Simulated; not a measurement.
## Property card for two-dimensional Mo2H2NO2

Mo₂H₂NO₂:
```yaml
crystal:
  lattice:
    - [2.79891, 0.00000, 0.00000]
    - [-1.39946, 2.42393, 0.00000]
    - [0.00000, 0.00000, 42.00000]
  atoms:
    - { symbol: H, position: [0.33333, 0.66667, 0.40820] }
    - { symbol: O, position: [0.33333, 0.66667, 0.43122] }
    - { symbol: Mo, position: [0.66667, 0.33333, 0.46541] }
    - { symbol: N, position: [0.00000, 0.00000, 0.50000] }
    - { symbol: Mo, position: [0.33333, 0.66667, 0.53459] }
    - { symbol: O, position: [0.66667, 0.33333, 0.56878] }
    - { symbol: H, position: [0.66667, 0.33333, 0.59180] }
```
The layer is periodic in x and y and isolated along z.

Method: plane-wave PAW r²SCAN+D4. Lattice and atoms are relaxed at this level; other levels are named.

Structure:

```
Quantity                                     Value
-------------------------------------  -----------
In-plane lattice                       a = 2.799 Å
Distance between the outermost nuclei       7.71 Å
```

Electronic structure:

```
Quantity                         Value
----------------------------  --------
Electronic character          metallic
Work function                  2.17 eV
Gap with spin–orbit coupling      none
```

Charges:

```
Property                                       Value
-------------  -------------------------------------
Bader charges  H +0.51, O -1.22, Mo +1.45, N -1.48 e
```

Space group P-3m1 (M2XT2 MXene (fcc sites)-type). The layer was typed in or built on a layer type; whether it exists free-standing was not checked. Symmetry was held in the r²SCAN+D4 relaxation; whether a distortion lowers the energy is not shown. The workflow began spin-polarised and lost its moments. No Hubbard U is applied. Scalar-relativistic: spin–orbit coupling is off unless named, which matters more the heavier the elements.

Potentials: the later of the program's two PAW sets.
